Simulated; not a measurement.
An input:

Input:
```yaml
crystal:
  lattice:
    - [-2.0524799674, 2.0524799674, 2.0524799674]
    - [2.0524799674, -2.0524799674, 2.0524799674]
    - [2.0524799674, 2.0524799674, -2.0524799674]
  atoms:
    - { symbol: C, position: [0.0, 0.25, 0.5] }
    - { symbol: C, position: [0.25, 0.5, 0.0] }
    - { symbol: C, position: [0.5, 0.0, 0.25] }
    - { symbol: C, position: [0.25, 0.25, 0.25] }
kpoints:
  mp_grid: { grid: [14, 14, 14] }
  band_path:
    path:
      - [[0.0, 0.0, 0.0], [0.5, -0.5, 0.5], [0.0, 0.0, 0.5], [0.0, 0.0, 0.0], [0.25, 0.25, 0.25], [0.5, -0.5, 0.5]]  # Γ-H-N-Γ-P-H
      - [[0.25, 0.25, 0.25], [0.0, 0.0, 0.5]]  # P-N
    npoints: 18
hamiltonian:
  xc: r2scan
  pseudopotentials: { kind: paw }
scf:
  n_extra_bands: 8
  convergence: { dr2_threshold: 0.0000000001 }
  occupations: { method: gaussian, width: 0.05 }
checkpoint: { write: metal.run }
output:
  forces: true
  stress: true
  eigenvalues: true
  cutoff_correction: 700 eV
  dos:
    e_range: [-15.0, 12.0]
    de: 0.05
    nscf_kmesh: { grid: [21, 21, 21] }
    projected: { site_lists: { cell: [C] } }
```

Task: How many symmetry operations and irreducible k-points will the run report?

Result: 24 operations, 104 of 2744 k-points.

Task: With a cutoff of 500 eV, how many plane waves at Γ?

Result: 935.

It took roughly 28 core-seconds on shared server cores.

Space group I4_132. The start of the workflow was typed in or built on a structure type. It is not the phase usual at ambient conditions (space group No. 194, 227). The cell was relaxed with r²SCAN under the symmetry of its start. At this level the phase is mechanically unstable.

Potentials: the later of the program's two PAW sets.

The program is a plane-wave DFT code.
